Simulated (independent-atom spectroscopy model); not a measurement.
Model calculation of the specular X-ray reflectivity by Parratt recursion with Névot-Croce roughness and Henke factors; no beam divergence or background; θ is the grazing angle of incidence, not 2θ. Photon energy 8047.8 eV (λ = 1.5406 Å).

Question: A film of ZrN lies on SiO₂ (density 2.2 g/cm³, roughness 0.36 nm). What thickness, density and surface roughness give this curve?

(θ (°), log₁₀ R): (0.100, -0.01), (0.150, -0.02), (0.200, -0.03), (0.250, -0.06), (0.300, -0.11), (0.350, -0.24), (0.400, -0.64), (0.450, -1.68), (0.500, -2.02), (0.550, -1.61), (0.600, -1.71), (0.650, -2.12), (0.700, -3.08), (0.750, -3.41), (0.800, -2.69), (0.850, -2.59), (0.900, -2.76), (0.950, -3.23), (1.000, -4.39), (1.050, -3.99), (1.100, -3.47), (1.150, -3.39), (1.200, -3.54), (1.250, -3.93), (1.300, -4.53), (1.350, -4.45), (1.400, -4.14), (1.450, -4.06), (1.500, -4.17), (1.550, -4.43), (1.600, -4.72), (1.650, -4.78), (1.700, -4.68), (1.750, -4.63), (1.800, -4.70), (1.850, -4.85), (1.900, -5.02), (1.950, -5.10), (2.000, -5.11), (2.050, -5.11), (2.100, -5.17), (2.150, -5.26), (2.200, -5.37), (2.250, -5.44), (2.300, -5.49), (2.350, -5.53), (2.400, -5.59), (2.450, -5.66), (2.500, -5.73), (2.550, -5.80)

Answer: The curve was made with thickness 13.9 nm, density 6.61 g/cm³ and roughness 0.94 nm. In a fit the fringe spacing fixes the thickness, the fringe contrast, and the critical angle where the film's is the higher one, the density, and the decay at high angle the roughness. Three successive clear minima on this grid, from 1° to 1.65°, give λ/(2Δsin θ) ≈ 14 nm without a refraction correction.
